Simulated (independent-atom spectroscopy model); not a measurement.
X-ray reflectivity of Zr / TiN / SiC

Model calculation of the specular X-ray reflectivity by Parratt recursion with Névot-Croce roughness and Henke factors; no beam divergence or background; θ is the grazing angle of incidence, not 2θ. Photon energy 8047.8 eV; layers from the top.

| layer | density (g/cm³) | thickness (nm) | roughness of its top (nm) |
| --- | --- | --- | --- |
| Zr | 5.63 | 7.14 | 0.78 |
| TiN | 5.06 | 2.91 | 0.72 |
| SiC | 3.21 | substrate | 0.48 |

(θ (°), log₁₀ R): (0.100, -0.02), (0.150, -0.03), (0.200, -0.04), (0.250, -0.07), (0.300, -0.32), (0.350, -0.60), (0.400, -0.96), (0.450, -1.43), (0.500, -1.99), (0.550, -2.48), (0.600, -2.52), (0.650, -2.44), (0.700, -2.46), (0.750, -2.59), (0.800, -2.82), (0.850, -3.17), (0.900, -3.62), (0.950, -3.93), (1.000, -3.82), (1.050, -3.67), (1.100, -3.63), (1.150, -3.71), (1.200, -3.89), (1.250, -4.21), (1.300, -4.70), (1.350, -5.44), (1.400, -5.24), (1.450, -4.84), (1.500, -4.68), (1.550, -4.68), (1.600, -4.79), (1.650, -5.02), (1.700, -5.41), (1.750, -6.13), (1.800, -7.69), (1.850, -6.17), (1.900, -5.79), (1.950, -5.68), (2.000, -5.71), (2.050, -5.85)

The reflectivity stays below one half from 0.3° on. Away from its ends the grid shows 4 minima deeper than 0.02 in log₁₀ R, and log₁₀ R is -5.9 at 2.05°.
